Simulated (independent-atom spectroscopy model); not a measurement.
# CaB₄O₇: ion backscattering

Material: CaB₄O₇, density 3.369 g/cm³ (from a DFT-relaxed cell). Simulated ion backscattering from a thin film (Rutherford cross sections with L'Ecuyer screening, mean atomic weights, no energy loss or resonances); ideal resolution, and atoms about as light as the ion give no peak.

Conditions: 1 MeV ⁴He ions, scattering angle 170°.

```tsv
energy (keV)	assignment	relative intensity	kinematic factor	cross section (b/sr)
214	B	19.0	0.2136	0.0983
362	O	100.0	0.3625	0.296
672	Ca	99.0	0.6718	2.05
```

Q: How do the shares of the listed intensity compare with the atomic fractions?

A: O: 45.9 % of the intensity, 58.3 % of the atoms; Ca: 45.4 % of the intensity, 8.3 % of the atoms; B: 8.7 % of the intensity, 33.3 % of the atoms. The Rutherford cross section grows roughly as Z².
